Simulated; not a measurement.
An input:

Input:
```yaml
crystal:
  lattice:
    - [4.3160396827, 0.0, 0.0]
    - [-2.1580198414, 3.737800009, 0.0]
    - [0.0, 0.0, 10.6007169235]
  atoms:
    - { symbol: Sn, position: [0.3333333333, 0.6666666667, 0.8257442727] }
    - { symbol: Sn, position: [0.6666666667, 0.3333333333, 0.1742557273] }
    - { symbol: Ge, position: [0.0, 0.0, 0.5] }
    - { symbol: Te, position: [0.3333333333, 0.6666666667, 0.3488646999] }
    - { symbol: Te, position: [0.6666666667, 0.3333333333, 0.6511353001] }
    - { symbol: Te, position: [0.0, 0.0, 0.0] }
kpoints:
  mp_grid: { grid: [11, 11, 4] }
  band_path:
    path:
      - [[0.0, 0.0, 0.0], [0.5, 0.0, 0.0], [0.3333333333, 0.3333333333, 0.0], [0.0, 0.0, 0.0], [0.0, 0.0, 0.5], [0.5, 0.0, 0.5], [0.3333333333, 0.3333333333, 0.5], [0.0, 0.0, 0.5]]  # Γ-M-K-Γ-A-L-H-A
      - [[0.5, 0.0, 0.5], [0.5, 0.0, 0.0]]  # L-M
      - [[0.3333333333, 0.3333333333, 0.5], [0.3333333333, 0.3333333333, 0.0]]  # H-K
    npoints: 12
basis: { xc_grid: 2 }
hamiltonian:
  xc: lda
  pseudopotentials: { kind: paw }
scf:
  n_extra_bands: 12
  convergence: { dr2_threshold: 0.0000000001 }
  occupations: { method: gaussian, width: 0.05 }
checkpoint: { write: metal.run }
output:
  forces: true
  stress: true
  eigenvalues: true
  cutoff_correction: 700 eV
  dos:
    e_range: [-15.0, 12.0]
    de: 0.05
    nscf_kmesh: { grid: [17, 17, 6] }
    projected: { site_lists: { cell: [Ge, Sn, Te] } }
```

### Question
How many symmetry operations and irreducible k-points will the run report?

### Answer
12 operations, 58 of 484 k-points.

### Question
With a cutoff of 420 eV, how many plane waves at Γ?

### Answer
3365.

It took very roughly 2.8 core-minutes on shared server cores.

Space group P-3m1. The first step of the workflow began from a Materials Project structure, measured or hypothetical; the Crystallography Open Database copy checked does not list it. With Sn and Ge taken as one species the cell is close to the rock-salt structure (Fm-3m), so it may be an ordered model of a mixed-site phase. Whether it is the stable phase at ambient conditions was not checked. Symmetry was held in the LDA relaxation; of distortions, only those at the zone centre were tested, and some modes there are weakly imaginary. Spin–orbit coupling is left out wherever it is not named.

Potentials: the later of the program's two PAW sets.

The program is a plane-wave DFT code.
